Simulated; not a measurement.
The relaxed structure here is a generated cell of Ti2C: the first start was made by placing the elements on the sites of a structure type, and the end was not matched to a known phase here, so it may be hypothetical.

The end point of a relaxation of Ti$_{2}$C. Level of theory: PBEsol (plane waves to 420 eV, PAW, scalar-relativistic).

```xyz
9
Lattice="5.1922 0.0000 0.0000 -2.5961 4.4966 0.0000 0.0000 0.0000 4.8964" Properties=species:S:1:pos:R:3 pbc="T T T"
Ti     0.8660     1.4999     1.2501
Ti     3.4603     0.0000     1.2501
Ti    -1.7301     2.9967     1.2501
Ti    -0.8660     1.4999     3.6463
Ti     1.7301     2.9967     3.6463
Ti     1.7319     0.0000     3.6463
C      0.0000     0.0000     0.0000
C      2.5961     1.4989     2.4482
C      0.0000     2.9977     2.4482
```

**Question.** Find the space group and the Wyckoff positions (tolerance 0.01 Å).

**Answer.** Space group P-31m (No. 162); a = b = 5.1922 Å, c = 4.8964 Å, α = β = 90.00°, γ = 120.00°

```tsv
atom	site	symmetry	x	y	z
Ti	6k	..m	0.3336	0.3336	0.2553
C	1a	-3.m	0.0000	0.0000	0.0000
C	2d	3.2	0.3333	0.6667	0.5000
```

This is the AFLOW prototype AB2_hP9_162_ad_k (as in V2N).

**Question.** Give the shortest distances between elements (the closest pairs, up to four, under 3.6 Å).

**Answer.** C–Ti 2.10 Å; Ti–Ti 2.95 Å; C–C 3.00 Å.

* **Volume per atom**: 12.70 Å³
* **Band gap**: no gap (metallic)
* **Density of states at the Fermi level**: about 1.1 states/eV/atom (0.05 eV Fermi–Dirac broadening, 10×10×10 k-mesh)

No spin polarisation in the result.

The run could not lose the symmetry of its start: the end is stationary, and may be a saddle point rather than a minimum.
